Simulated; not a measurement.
Unnamed-code input:

Unnamed-code input:
```yaml
crystal:
  lattice:
    - [4.3109424886, 0.0, 0.0]
    - [0.0, 4.3340901087, 0.0]
    - [0.0, 0.0, 12.2566873143]
  atoms:
    - { symbol: In, position: [0.0, 0.0, 0.9953512484] }
    - { symbol: As, position: [0.0, 0.5, 0.8714795592] }
    - { symbol: In, position: [0.5, 0.5, 0.7459353324] }
    - { symbol: As, position: [0.5, 0.0, 0.6221329533] }
    - { symbol: In, position: [0.0, 0.0, 0.4970380218] }
    - { symbol: As, position: [0.0, 0.5, 0.3721098193] }
    - { symbol: Ga, position: [0.5, 0.5, 0.2635335693] }
    - { symbol: Sb, position: [0.5, 0.0, 0.1398564963] }
kpoints:
  mp_grid: { grid: [10, 10, 4] }
hamiltonian:
  xc: r2scan
  pseudopotentials: { paw: { folder: ./paw }, kind: paw }
scf:
  occupations: { method: gaussian, width: 0.05 }
relax:
  f_tol: 0.002
  max_steps: 60
  cell: { stress_tol: 0.008 }
output: { eigenvalues: true }
```

Output (shortened):

```
Relaxation: its limit of steps is 60 (relax.max_steps)
Pseudopotentials: kind: paw
Pseudopotential: In, paw, valence charge 13
Pseudopotential: As, paw, valence charge 15
Pseudopotential: Ga, paw, valence charge 13
Pseudopotential: Sb, paw, valence charge 15
Functional definition: r2SCAN
Crystal: 8 atoms, lattice volume = 229.004 Å³
Basis set: ecut = 500 eV, 5821 PW (Γ), exchange–correlation on 128×128×360 points (64 copies of the dense FFT grid, shifted against one another)
Bands: 68, of which v1, the nominal top of the filled ones, is band 56 counted from 1 (55 counted from 0)
Symmetry: 4 space group operations
Space group: Pmm2 (ITA 25), of the structure as read, at distance tolerance 6.1e-5 Å
k-points: 108 of 400 (time reversal used)
PAW frozen core: In, regenerated for the run's functional
PAW frozen core: As, regenerated for the run's functional
PAW frozen core: Ga, regenerated for the run's functional
PAW frozen core: Sb, regenerated for the run's functional
Initial density: superposition of atomic densities (chi_scale 0.1, normalization cell, long waves kept (reshape's long-wave potential 0.17 eV rms))
Initial wavefunctions: pseudopotential atomic-orbital guess
Eigensolver: davidson
Functional: x = r2scan, c = r2scan; τ floored in thin density (d = 2e-4 eV/Å³)
all-band conjugate gradients solve this SCF's bands
SCF 1 converged in 14 iterations: F = -41721.559774 eV  dr2 = 5.82e-8
relax step   1: F+E_penalty+E_count = -41721.55977395 eV  Δ(F+E_penalty+E_count) = +0.000e0 eV  max|allowed force component| = 3.069e-2 eV/Å  Δτ_max = 0.0000 Å  P = -0.060 GPa  Ω = 229.004 Å³  (14 SCF iters, dr2 threshold 1.00e-7 eV, accepted)
density extrapolation: transplant  |δρ|_rms = 3.171e-2 e/Å³  SAD shift = 2.068e-2 e/Å³
Crystal: 8 atoms, lattice volume = 228.490 Å³
Basis set: ecut = 500 eV, 5797 PW (Γ), exchange–correlation on 128×128×360 points (64 copies of the dense FFT grid, shifted against one another)
Initial density: handed on by an earlier stage of this run
Initial wavefunctions: those handed on with the density
SCF 2 converged in 9 iterations: F = -41721.559525 eV  dr2 = 3.59e-8
relax step   2: F+E_penalty+E_count = -41721.55952503 eV  Δ(F+E_penalty+E_count) = +2.489e-4 eV  max|allowed force component| = 7.696e-2 eV/Å  Δτ_max = 0.0094 Å  P = +0.074 GPa  Ω = 228.490 Å³  energy of the carried Pulay correction = +5.184e-5 eV  (9 SCF …
density extrapolation: transplant  |δρ|_rms = 3.177e-2 e/Å³  SAD shift = 1.716e-2 e/Å³
Crystal: 8 atoms, lattice volume = 228.762 Å³
Basis set: ecut = 500 eV, 5813 PW (Γ), exchange–correlation on 128×128×360 points (64 copies of the dense FFT grid, shifted against one another)
SCF 3 converged in 16 iterations: F = -41721.560014 eV  dr2 = 1.12e-12
relax step   3: F+E_penalty+E_count = -41721.56001362 eV  Δ(F+E_penalty+E_count) = -2.397e-4 eV  max|allowed force component| = 2.288e-3 eV/Å  Δτ_max = 0.0025 Å  P = +0.001 GPa  Ω = 228.762 Å³  energy of the carried Pulay correction = +2.443e-5 eV  (16 SCF iters, accepted)
density extrapolation: transplant  |δρ|_rms = 3.174e-2 e/Å³  SAD shift = 2.591e-3 e/Å³
Crystal: 8 atoms, lattice volume = 228.766 Å³
SCF 4 converged in 8 iterations: F = -41721.560022 eV  dr2 = 4.31e-10
relax step   4: F+E_penalty+E_count = -41721.56002164 eV  Δ(F+E_penalty+E_count) = -8.021e-6 eV  max|allowed force component| = 6.601e-4 eV/Å  Δτ_max = 0.0007 Å  P =  0.000 GPa  Ω = 228.766 Å³  energy of the carried Pulay correction = +2.396e-5 eV  (8 SCF …
Crystal: 8 atoms, lattice volume = 228.766 Å³
Initial wavefunctions: pseudopotential atomic-orbital guess (no wavefunctions were taken with the density)
SCF 5 converged in 9 iterations: F = -41721.559996 eV  dr2 = 6.51e-13
relax step   5: F+E_penalty+E_count = -41721.55999564 eV  Δ(F+E_penalty+E_count) = +2.600e-5 eV  max|allowed force component| = 6.649e-4 eV/Å  Δτ_max = 0.0000 Å  P =  0.000 GPa  Ω = 228.766 Å³  stress off target by 1.33e-3 GPa  SCF on the basis re-selected at …
SCF converged after 9 iterations
Stability not checked: this state was not tested for a lower state beside it, because too few of the mixer's solves of this state at the end of the SCF gave a …
Free energy (F): -41721.559996 eV
Harris-Foulkes:  -41721.559996 eV  (|F-HF|=7.28e-12)
Internal energy: -41721.559812 eV  (E = F + TS)
E sigma→0 (E₀):  -41721.559904 eV
Entropy (-TS):   -0.000184 eV (-0.023 meV/atom)
Fermi energy:    7.347355 eV
--- Per-component energies (eV) ---
  E_band       = -1314.890877
  E_kinetic    = 1220.665783
  E_local      = -14013.157599  (includes V_loc(G=0)·N_el)
  E_nonlocal   = 102.701655
  E_hartree    = 7016.375802
  E_xc         = -739.007952
  E_vxc        = -668.783154  (∫ρ·V_xc dr)
  E_paw        = -25357.500793  (= ΣΔE_a)
  E_vpaw       = -2029.648555  (= ΣTr[D̂ρ^β])
  E_aug_tail   = -0.000071  (compensation charges beyond the density's cutoff)
  E_vtau       = 40.579459  (kinetic-family band-sum trace: ∫τ·v_τ [+ j·A + Jᵃ·Aᵃ] dr)
  E_ewald      = -9950.014095
  E_core_change = -1.622542  (= ΣΔE_core)
  E_smearing   = -0.000184  (= −TS)
  E_closure    =  0.000000  (closes the sum)
  Σ components = -41721.559996   (vs F -41721.559996, Δ=0.00e0)
--- Forces (eV/Å), atoms counted from 1 ---
  atom   1  In     0.00000000     0.00000000    -0.00066446
  atom   2  As     0.00000000     0.00000000    -0.00025609
  atom   3  In     0.00000000     0.00000000    -0.00050911
  atom   4  As     0.00000000     0.00000000     0.00029298
  atom   5  In     0.00000000     0.00000000    -0.00009957
  atom   6  As     0.00000000     0.00000000     0.00057063
  atom   7  Ga     0.00000000     0.00000000     0.00010585
  atom   8  Sb     0.00000000     0.00000000     0.00056362
  max |Σ_I F_I| component: 3.84e-6 eV/Å
--- Stress (GPa, compression-positive) ---
       -0.000661       0.000000       0.000000
        0.000000      -0.001325       0.000000
        0.000000       0.000000       0.001332
  P = ⅓ Tr σ = -0.0002 GPa (-0.002 kbar)
  The stress holds the Pulay correction. Without it, at fixed plane waves, as pw.x and ABINIT print it: P = -0.0164 GPa
  The stress includes an estimate of the error left by incomplete SCF convergence (largest component 0.0000 GPa).
--- Band table (eV; the first three rows and the last of 108) ---
  k-point 0: bands = ["-28.6642", "-28.6591", "-28.6518", "-28.6489", "-28.6417", "-28.5788", "-28.5783", "-28.5746", "-28.5684", "-28.5673", "-28.5348", "-28.5341", "-28.5330", "-28.5253", "-28.5245", "-21.8477", "-21.8405", "-21.8392", "-21.8226", …
  k-point 1: bands = ["-28.6642", "-28.6590", "-28.6518", "-28.6489", "-28.6417", "-28.5788", "-28.5783", "-28.5746", "-28.5684", "-28.5673", "-28.5348", "-28.5341", "-28.5330", "-28.5253", "-28.5245", "-21.8477", "-21.8405", "-21.8392", "-21.8226", …
  k-point 2: bands = ["-28.6642", "-28.6590", "-28.6518", "-28.6489", "-28.6417", "-28.5788", "-28.5783", "-28.5746", "-28.5684", "-28.5673", "-28.5348", "-28.5341", "-28.5330", "-28.5253", "-28.5245", "-21.8477", "-21.8405", "-21.8392", "-21.8226", …
  k-point 107: bands = ["-28.6634", "-28.6593", "-28.6520", "-28.6491", "-28.6413", "-28.5790", "-28.5776", "-28.5748", "-28.5686", "-28.5669", "-28.5351", "-28.5334", "-28.5332", "-28.5249", "-28.5247", "-21.8495", "-21.8414", "-21.8321", "-21.8181", …
  band table: 68 of 68 bands, residual norms ≤ 1.0e-3 eV
--- Relaxed structure (4 steps of the walk, 3 accepted, 1 SCFs on fresh bases) ---
  F+E_penalty+E_count = -41721.55999564 eV   max|allowed force component| = 6.649e-4 eV/Å   (the final SCF, on the basis selected at the relaxed cell)
to start a new deck from the relaxed geometry:
  cell:  # Å, volume = 228.7664 Å³
    - [4.30923529041332, 0.0, 0.0]
    - [0.0, 4.327360524469875, 0.0]
    - [0.0, 0.0, 12.267865010199046]
  atoms:
    - { symbol: In, position: [0.0, 0.0, 0.9956008314022737] }
    - { symbol: As, position: [0.0, 0.5, 0.871412857767696] }
    - { symbol: In, position: [0.5, 0.5, 0.7461130984342658] }
    - { symbol: As, position: [0.5, 0.0, 0.6220840869369684] }
    - { symbol: In, position: [0.0, 0.0, 0.4971265505035425] }
    - { symbol: As, position: [0.0, 0.5, 0.37197143676984845] }
    - { symbol: Ga, position: [0.5, 0.5, 0.26344674213924396] }
    - { symbol: Sb, position: [0.5, 0.0, 0.1396813960461617] }
```

Cost: roughly 26 core-minutes on shared cores.

The start of the workflow was typed in or built on a structure type; neither database checked (COD, Materials Project) lists it. Its standing as an ambient phase is unchecked. Symmetry was held in the r²SCAN relaxation; its stability against distortions is not shown here. Spin–orbit coupling is left out wherever it is not named.

Potentials: the earlier of the program's two PAW sets. The files were generated under PBE; for other functionals the program regenerates the frozen cores, and for LDA and PBEsol the local potential too.

The unnamed code is a plane-wave DFT program.
